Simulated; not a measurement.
# How far is this In3BiO3 from the hull?

Level of theory: DFT PBE, scalar-relativistic, plane waves, PAW. All cells share a 420 eV cutoff and Γ-centred k meshes spaced about 0.3 Å⁻¹ or finer (0.25 for metals, 2π included). No spin polarisation.

Energies over the elements count from the elements' standard structures at the same level (O₂ as a molecule), with no fitted energy shifts.

Temperature and zero-point effects are left out. These runs have no spin–orbit coupling, which can matter for Bi.

The competitors are the elements and 17 reference phases of this chemical system (from databases or known types, among them Bi13O20, Bi2O3, Bi2O5, Bi3O2, Bi4O7, BiO2, In2Bi, In2O), relaxed at the same level; other known phases may be missing.

The candidate was reached from: a cell proposed by chemical analogy.

```yaml
crystal:
  lattice:
    - [4.00522, 2.31242, 2.60192]
    - [-4.00522, 2.31242, 2.60192]
    - [0.00000, -4.62483, 2.60192]
  atoms:
    - { symbol: In, position: [0.85102, 0.36310, 0.36310] }
    - { symbol: In, position: [0.36310, 0.36310, 0.85102] }
    - { symbol: In, position: [0.36310, 0.85102, 0.36310] }
    - { symbol: Bi, position: [0.97067, 0.97067, 0.97067] }
    - { symbol: O, position: [0.60288, 0.18637, 0.60288] }
    - { symbol: O, position: [0.60288, 0.60288, 0.18637] }
    - { symbol: O, position: [0.18637, 0.60288, 0.60288] }
```

**Question.** Is it stable, and against what?

**Answer.** Not stable. Its formation energy is -0.980 eV/atom. The lowest competing mixture at this composition is this:

```json
{"phase": "InBi", "space group": "P4/nmm (No. 129)", "source": "Materials Project", "share of atoms": "0.2857", "ΔE_f (eV/atom)": "-0.006"}
{"phase": "In2O3", "space group": "Ia-3 (No. 206)", "source": "Materials Project", "share of atoms": "0.7143", "ΔE_f (eV/atom)": "-1.556"}
```

The mixture lies at -1.113 eV/atom, and the candidate lies 133 meV/atom above it. The candidate matches no cell in the subsets of the Crystallography Open Database and the Materials Project at hand. It is metastable at best. Phonons aren't part of this comparison.
